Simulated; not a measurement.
In the unnamed program at the PBEsol level (PAW), AlAg in the orthorhombic phase (Cmcm; Ag on 4c, Al on 4c) relaxes to a = 2.818 Å, b = 10.462 Å, c = 4.487 Å. Its formation energy from the elements is 0.018 eV/atom, with no fitted shifts.

Electronic character: metallic (no gap).

The start of the workflow was typed in or built on a structure type; neither database checked (COD, Materials Project) lists it. Its standing as an ambient phase is unchecked. Symmetry was held in the PBEsol relaxation; its stability against distortions is not shown here. No spin polarisation was allowed. Axis ratios of metals converge slowly with the k-mesh, so a and c are less sure than the volume. The references are the lowest solids computed at this level, not always the standard phases. Spin–orbit coupling is left out wherever it is not named.

Potentials: the earlier of the program's two PAW sets. The files were generated under PBE; for other functionals the program regenerates the frozen cores, and for LDA and PBEsol the local potential too.
